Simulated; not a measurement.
The elements of this relaxed trial crystal are hidden behind letters.

```
lattice vectors (Å)
   5.7710    0.0000    0.0000
  -2.8855    4.9978    0.0000
   0.0000    0.0000    3.7160
fractional positions
X 0.0000 0.0000 0.0000
Z 0.5000 0.0000 0.5000
Z 0.0000 0.5000 0.5000
Z 0.5000 0.5000 0.5000
```

All numbers below come from DFT PBE, scalar-relativistic, plane waves, PAW. Cutoff 420 eV, Γ-centred 9×9×12 mesh (4-atom cell), Gaussian smearing of 0.10 eV, collinear spin.

- Space group: P6/mmm (No. 191)
- Conventional cell: a = 5.771 Å, c = 3.716 Å
- Volume per atom: 26.79 Å³
- Density: 4.00 g/cm³
- Energy over the elements: −1.12 eV/atom
- Gap on the 9×9×12 mesh of the 4-atom cell: 0 eV (a metal)
- Net moment per atom: 1.52 μB

Energies are uncorrected and count from the elements' standard states at the same level.

**Question.** X is a lanthanide and Z is a p-block element of period 3. Which elements are they?

**Answer.** X = Eu, Z = Cl, so the formula is EuCl3. Density times volume gives a mean mass of 4.00 × 26.79/1.6605 = 64.5 u per atom, and this set has 64.6 u. Eu has 12 Cl at 3.43 Å and 2 Eu at 3.72 Å; Cl has 4 Cl at 2.89 Å, 4 Eu at 3.43 Å and 2 Cl at 3.72 Å. Other sets within the hints have nearly the same mass, so mass alone doesn't settle it; this one was computed.

In such compounds of Eu a zero gap at this level may well be an artefact, since no Hubbard U is applied. Another magnetic order may lie lower. A structure relaxed within its symmetry needn't be a true minimum.

Wall-clock times with 4 atoms in the input, where recorded: PBE single point, 16 s; PBE cell relaxation (4 runs), 13 s to 2.5 min each. They ran on one thread of Intel Xeon Platinum 8488C (Sapphire Rapids). Launch command: `dft run input.yaml --threads 1 --pin off --max-ram 2560MiB --backend cpu --events-out ev --progress --plain --runs-dir out`. Each time covers all that its run computed. The hosts were shared, and the program was a development build.
